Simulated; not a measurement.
VN:
```
CELL_PARAMETERS angstrom
      0.00000     2.03674     2.03674
      2.03674     0.00000     2.03674
      2.03674     2.03674     0.00000
ATOMIC_POSITIONS crystal
  V  0.50000 0.50000 0.50000
  N  0.00000 0.00000 0.00000
```

Relaxed with PBEsol.

Q: Decompose the optical modes at the zone centre into irreducible representations, and say which are infrared and Raman allowed.

A: Point group m-3m: Γ_opt = T1u. Infrared: T1u. Raman: none.

Q: Assign frequencies (DFPT, PBEsol (plane waves, PAW)).

A: T1u 393 cm⁻¹.

Space group Fm-3m (rock salt). The PBEsol relaxation kept the symmetry of its start. The workflow began spin-polarised and lost its moments. As this level gives no gap, phonon frequencies hold no LO–TO term and depend on the k-mesh and smearing (Fermi–Dirac, 0.1 eV here).

Potentials: the earlier of the program's two PAW sets. The files were generated under PBE; for other functionals the program regenerates the frozen cores, and for LDA and PBEsol the local potential too.
